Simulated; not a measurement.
**Property card for Al2Ru**

Al₂Ru:
```yaml
crystal:
  lattice:
    - [-1.56093, 1.56093, 4.22237]
    - [1.56093, -1.56093, 4.22237]
    - [1.56093, 1.56093, -4.22237]
  atoms:
    - { symbol: Al, position: [0.65909, 0.65909, 0.00000] }
    - { symbol: Al, position: [0.34091, 0.34091, 0.00000] }
    - { symbol: Ru, position: [0.00000, 0.00000, 0.00000] }
```

Space group I4/mmm (No. 139), MoSi2 or CaC2 type; conventional cell a = 3.1219 Å, b = 3.1219 Å, c = 8.4447 Å, α = 90.00°, β = 90.00°, γ = 90.00°.

Method: DFT-r²SCAN with PAW potentials. The cell and atoms are relaxed at this level. Other levels are named where they apply.

**Cell and energy**

```yaml
volume_per_atom: 13.72 Å³
density: 6.26 g/cm³
Formation energy from the elements (no fitted shifts): -0.75 eV/atom
```

**Electronic structure**

```yaml
electronic_character: no gap, with almost no states at the Fermi level (zero-gap or semimetallic)
Density of states at the Fermi level: 0.02 states/eV per atom (mean over ±0.08 eV)
HSE06 gap on the r²SCAN cell: 0.49 eV (a hybrid on a coarse mesh can open a false gap in a semimetal)
Gap with spin–orbit coupling: none (metallic)
```

**Mechanics**

```yaml
Bulk modulus (Birch–Murnaghan fit): 183 GPa
Pressure derivative B′: 4.4
```

**Phonons**

```yaml
highest_zone_centre_frequency: 454 cm^-1
zone_centre_stability: no imaginary mode at Γ
```

**Charges**

```yaml
bader_charges: Al +1.63, Ru -3.26 e
```

The first step of the workflow began from a Materials Project structure, measured or hypothetical; the Crystallography Open Database copy checked does not list it. Whether it is the stable phase at ambient conditions was not checked. Symmetry was held in the r²SCAN relaxation. No spin polarisation was allowed. As this level gives no gap, phonon frequencies hold no LO–TO term and depend on the k-mesh and smearing (Fermi–Dirac, 0.1 eV here). Axis ratios of metals converge slowly with the k-mesh, so a and c are less sure than the volume. The references are the lowest solids computed at this level, not always the standard phases. Scalar-relativistic: spin–orbit coupling is off unless named, which matters more the heavier the elements.

Potentials: the later of the program's two PAW sets.
